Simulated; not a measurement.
**How far is this In3F4 from the hull?**

Theory: DFT PBE, scalar-relativistic, plane waves, PAW. Settings: cutoff 420 eV, Γ-centred meshes spaced at most about 0.3 Å⁻¹, and about 0.25 Å⁻¹ or finer for metals (2π included), Gaussian smearing. No spin polarisation.

Energies over the elements count from the elements' standard structures at the same level (F₂ as a molecule), with no fitted energy shifts.

These are static total energies at zero pressure. In In3F4 Pm-3m an odd number of electrons in the primitive cell allows no gap without spin; a larger cell or a magnetic state could open one. A magnetic state wasn't ruled out in cells without spin, among them In3F4 Pm-3m.

The competitors are the elements and 1 reference phase of this chemical system (from databases or known types: InF3), relaxed at the same level; other known phases may be missing.

The candidate was reached from: random cell.

```
CELL_PARAMETERS angstrom
4.97569 0.00000 0.00000
0.00000 4.97569 0.00000
0.00000 0.00000 4.97569
ATOMIC_POSITIONS crystal
In 0.00000 0.50000 0.50000
In 0.50000 0.00000 0.50000
In 0.50000 0.50000 0.00000
F 0.00000 0.00000 0.00000
F 0.50000 0.00000 0.00000
F 0.00000 0.50000 0.00000
F 0.00000 0.00000 0.50000
```

The lowest competing mixture at this composition:

| phase | space group | source | share of atoms | ΔE_f (eV/atom) |
| --- | --- | --- | --- | --- |
| In | - | element | 0.2381 | -0.0017 |
| InF3 | R-3c (No. 167) | COD | 0.7619 | -2.493 |

The lowest database cell of In (-0.0017) lies slightly below the reference, hence the non-zero entry.

Question: What are the hull's energy here, the candidate's formation energy and its margin?

Answer: The hull lies at -1.900 eV/atom, the weighted sum of the last column. The candidate has -1.196 eV/atom, which is 0.70 eV/atom above it. The candidate matches no cell in the subsets of the Crystallography Open Database and the Materials Project at hand. The margin is far too high for a likely synthesis.
